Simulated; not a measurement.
**Relaxation of NbPb**

Level of theory: DFT PBEsol, scalar-relativistic, plane waves, PAW. Run with 420 eV cutoff, 12×12×12 k-mesh, Gaussian smearing of 0.10 eV, no spin polarisation.

What was changed in NbRu: Ru → Pb on all its sites, cell and atoms relaxed.

Spin–orbit coupling is left out, which can shift energies with elements as heavy as these.

Command:

```bash
dft run input.yaml --threads 1 --pin off --max-ram 2560MiB --backend cpu --events-out ev --progress --plain --runs-dir out
```

Input:

```yaml
crystal:
  lattice:
    - [3.4397650563, 0.0, 0.0]
    - [0.0, 3.4397650563, 0.0]
    - [0.0, 0.0, 3.4397650563]
  atoms:
    - { symbol: Nb, position: [0.0, 0.0, 0.0] }
    - { symbol: Pb, position: [0.5, 0.5, 0.5] }
basis:
  ecutwfc: 420
kpoints:
  mp_grid: { grid: [12, 12, 12] }
hamiltonian:
  xc: pbesol
scf:
  occupations: { method: gaussian, width: 0.1 }
output:
  forces: true
  stress: true
  eigenvalues: true
relax:
  adjacent_minimum: "off"
  f_tol: 0.01
  max_steps: 60
  cell: { stress_tol: 0.1 }
```

F is the free energy. Steps run on the plane waves of an earlier cell, but the last one, and at times one on the way, on a freshly chosen basis, so a repeated geometry can differ a little in energy.

Steps:

```json
{"step": "1", "F − F(1) (eV)": "0.0000", "largest force component (eV/Å)": "0.000", "V (Å³/atom)": "20.350", "P (GPa)": "0.20"}
{"step": "2", "F − F(1) (eV)": "0.0001", "largest force component (eV/Å)": "0.000", "V (Å³/atom)": "20.437", "P (GPa)": "-0.35"}
{"step": "3", "F − F(1) (eV)": "0.0000", "largest force component (eV/Å)": "0.000", "V (Å³/atom)": "20.381", "P (GPa)": "0.00"}
{"step": "4", "F − F(1) (eV)": "0.0000", "largest force component (eV/Å)": "0.000", "V (Å³/atom)": "20.381", "P (GPa)": "0.00"}
```

Relaxed structure:

```yaml
crystal:
  lattice:
    - [3.44151, 0.00000, 0.00000]
    - [0.00000, 3.44151, 0.00000]
    - [0.00000, 0.00000, 3.44151]
  atoms:
    - { symbol: Nb, position: [0.00000, 0.00000, 0.00000] }
    - { symbol: Pb, position: [0.50000, 0.50000, 0.50000] }
```

The structure is cubic, space group Pm-3m (No. 221). The conventional cell has a = 3.442 Å, b = 3.442 Å, c = 3.442 Å, α = 90.00°, β = 90.00°, γ = 90.00°. Nb (site symmetry m-3m) is surrounded by 8 Pb at 2.98 Å. Pb (site symmetry m-3m) has 8 Nb at 2.98 Å as nearest neighbours.

The run converged. It took 8.3 s on 1 thread of Intel(R) Xeon(R) 6975P-C (Granite Rapids), with other jobs on the host, peak memory 0.43 GiB.